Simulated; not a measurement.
Monolayer V2OS2 (V2Se2O-type, P4/mmm in the vacuum cell, 5 atoms) is relaxed with DFT-PBE with PAW potentials. What in-plane lattice and thickness result?

a = 3.860 Å; 3.13 Å between the outermost nuclei.

Electronic character: metallic. Work function: 5.76 eV. Magnetic order: antiferromagnetic. Net moment: 0.00 μB per atom.

The layer was typed in or built on a layer type; whether it exists free-standing was not checked. The PBE relaxation kept the symmetry of its start, as lowered by the spin order; whether a distortion lowers the energy is not shown. Spin order of the final state: antiferromagnetic, chosen from 5 collinear starts compared on coarse meshes (ties went to the first, and starts can fall back to one state), not a proven ground state. No Hubbard U is applied. The compound may be a true metal, but semilocal functionals without U, or a wrong spin order, can also close a gap.

Potentials: the later of the program's two PAW sets.
